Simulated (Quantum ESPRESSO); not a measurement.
LaGaO$_{3}$, space group R-3c (No. 167):

```xyz
10
Lattice="2.7974 1.6151 4.4868 -2.7974 1.6151 4.4868 0.0000 -3.2302 4.4868" Properties=species:S:1:pos:R:3 pbc="T T T"
La     0.0000     0.0000     3.3651
La     0.0000     0.0000    10.0953
Ga     0.0000     0.0000     0.0000
Ga     0.0000     0.0000     6.7302
O      1.5921     0.4725     5.6085
O     -1.5921    -0.4725     7.8519
O     -1.2053     1.1426     5.6085
O      1.2053    -1.1426     7.8519
O     -0.3869    -1.6151     5.6085
O      0.3869     1.6151     7.8519
```
The geometry is a computed Materials Project entry, not a measured one. It is LaGaO3 in R-3c; whether this form has been observed was not checked. Stability against distortions was not tested. The run has no spin polarisation.

```
site  Wyckoff letter  site symmetry
----  --------------  -------------
La                 a             32
Ga                 b             -3
O                  e              2
```

Cores are frozen. Against all-electron runs on small test molecules, this scheme's |Vzz| missed by −8 % on Ga, −2 to +6 % on O. La had no test against all-electron runs. Spin–orbit coupling is left out, a limit on La.

### Question
Where does symmetry force the field gradient to vanish or to be axial, and what does the PAW reconstruction of the field gradient on a scalar-relativistic PBE ground state (a modified build of Quantum ESPRESSO, JTH datasets) give?

### Answer
| site | by symmetry | Vzz (a.u.) | η_Q |
|---|---|---|---|
| La | axial, η = 0 (an axis of order 3 or more) | 1.182 | 0.00 |
| Ga | axial, η = 0 (an axis of order 3 or more) | 0.063 | 0.00 |
| O | η is free | 0.614 | 0.22 |
